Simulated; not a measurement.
ZrN (rock salt), relaxed with LDA (plane waves, PAW): a = 4.525 Å, b = 4.525 Å, c = 4.525 Å, α = 90.00°, β = 90.00°, γ = 90.00°.

| Property | Value |
|---|---|
| ΔH_f (eV/atom) | -2.11 |
| B₀ by P(V) fit (GPa) | 283 |
| K_Hill (GPa) | 283 |
| G_Hill (GPa) | 168 |
| highest Γ mode, no LO–TO term (cm⁻¹) | 512 |
| Θ_D (K) | 690 |

Question: The same phase is relaxed and computed with PBEsol in the same code. What are the cell and these values now?

Answer: a = b = c = 4.553 Å, α = β = γ = 90.00°.

- ΔH_f (eV/atom): -1.92
- B₀ by P(V) fit (GPa): 268
- K_Hill (GPa): 269
- G_Hill (GPa): 162
- highest Γ mode, no LO–TO term (cm⁻¹): 499
- Θ_D (K): 678

All cells were relaxed under the symmetry of their starts (and spin orders); stability against distortions was not tested throughout. Named crystals with no word on spin ran without spin polarisation. Scalar-relativistic: spin–orbit coupling is off unless named, which matters more the heavier the elements.

Potentials: the earlier of the program's two PAW sets. The files were generated under PBE; for other functionals the program regenerates the frozen cores, and for LDA and PBEsol the local potential too.

The program is a plane-wave DFT code.

Formation energies count from the lowest solids of the elements computed at the same level, not from gases.
